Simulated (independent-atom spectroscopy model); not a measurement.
## Y₂HgO₄: electron backscattering and penetration

Material: Y₂HgO₄, density 7.063 g/cm³ (from a DFT-relaxed cell). Monte Carlo simulation with 6000 electron tracks, free-atom Dirac elastic cross sections and the Joy-Luo stopping power; no straggling, secondaries or channelling.

Input settings:

```yaml
task: "sem"
elements: ["Y", "Hg", "O"]
counts: [2, 1, 4]
density: 7.063   # g/cm^3
beam_energy: [5, 25, 50]   # keV
tilt: 0   # deg
```

Beam tilt 0° from the normal.

```
beam (keV)  backscatter coefficient  mean exit energy / beam energy  depth holding 99 % of tracks (nm)  median deposition depth (nm)  radius holding 90 % of exits (nm)
         5                     0.36                            0.71                                160                            46                                 77
        25                     0.37                            0.73                               1900                           570                               1000
        50                     0.40                            0.74                               6000                          1800                               3200
```

Run: 2.6 s of CPU time on 1 thread of Intel(R) Xeon(R) Processor @ 2.60GHz (shared host), peak memory 0.87 GiB.
